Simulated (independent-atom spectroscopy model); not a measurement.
**X-ray reflectivity of B₄C / VO₂ / Ti / Au / GaAs**

Simulated: specular X-ray reflectivity by Parratt recursion with Névot-Croce roughness and Henke factors; no beam divergence or background; θ is the grazing angle of incidence, not 2θ. Photon energy 8047.8 eV; layers from the top.

| layer | density (g/cm³) | thickness (nm) | roughness of its top (nm) |
| --- | --- | --- | --- |
| B₄C | 2.34 | 14 | 0.42 |
| VO₂ | 4.08 | 13.9 | 0.84 |
| Ti | 4.36 | 2.72 | 0.91 |
| Au | 16.56 | 21.2 | 0.23 |
| GaAs | 5.32 | substrate | 0.65 |

```csv
θ (°),log₁₀ R
0.07,0.00
0.09,0.00
0.11,0.00
0.13,0.00
0.15,0.00
0.17,0.00
0.19,-0.01
0.21,-0.01
0.23,-0.02
0.25,-0.06
0.27,-0.16
0.29,-0.31
0.31,-0.31
0.33,-0.34
0.35,-0.49
0.37,-0.48
0.39,-0.30
0.41,-0.24
0.43,-0.26
0.45,-0.35
0.47,-0.43
0.49,-0.47
0.51,-0.53
0.53,-0.73
0.55,-1.08
0.57,-1.18
0.59,-1.08
0.61,-1.07
0.63,-1.27
0.65,-1.65
0.67,-1.87
0.69,-1.87
0.71,-1.83
0.73,-1.71
0.75,-1.67
0.77,-1.83
0.79,-2.22
0.81,-2.61
0.83,-2.54
0.85,-2.27
```

The reflectivity stays below one half from 0.45° on. Away from its ends the grid shows 4 minima deeper than 0.02 in log₁₀ R, and log₁₀ R is -2.3 at 0.85°.
